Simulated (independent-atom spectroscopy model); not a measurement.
X-ray reflectivity of Sc / Si₃N₄ / La₂O₃ / Pd / InP

Model calculation of the specular X-ray reflectivity by Parratt recursion with Névot-Croce roughness and Henke factors; no beam divergence or background; θ is the grazing angle of incidence, not 2θ. Photon energy 17479.3 eV; layers from the top.

```
layer  density (g/cm³)  thickness (nm)  roughness of its top (nm)
   Sc             2.81             2.3                       0.77
Si₃N₄             3.07            24.4                       0.77
La₂O₃                6            2.04                       0.68
   Pd            10.63             2.4                       0.68
  InP             4.81       substrate                       0.38
```

(θ (°), log₁₀ R): (0.060, -0.01), (0.070, -0.01), (0.080, -0.01), (0.090, -0.01), (0.100, -0.01), (0.110, -0.02), (0.120, -0.03), (0.130, -0.13), (0.140, -0.21), (0.150, -0.29), (0.160, -0.54), (0.170, -0.96), (0.180, -0.92), (0.190, -0.79), (0.200, -0.82), (0.210, -1.01), (0.220, -1.32), (0.230, -1.47), (0.240, -1.35), (0.250, -1.28), (0.260, -1.33), (0.270, -1.51), (0.280, -1.77), (0.290, -1.90), (0.300, -1.82), (0.310, -1.75), (0.320, -1.79), (0.330, -1.94), (0.340, -2.18), (0.350, -2.34), (0.360, -2.31), (0.370, -2.22), (0.380, -2.23), (0.390, -2.35), (0.400, -2.57), (0.410, -2.77), (0.420, -2.78), (0.430, -2.68), (0.440, -2.65), (0.450, -2.73), (0.460, -2.92), (0.470, -3.14), (0.480, -3.19), (0.490, -3.08), (0.500, -3.01), (0.510, -3.05), (0.520, -3.20), (0.530, -3.41), (0.540, -3.50), (0.550, -3.40)

The reflectivity stays below one half from 0.16° on. Away from its ends the grid shows 7 minima deeper than 0.02 in log₁₀ R, and log₁₀ R is -3.4 at 0.55°.
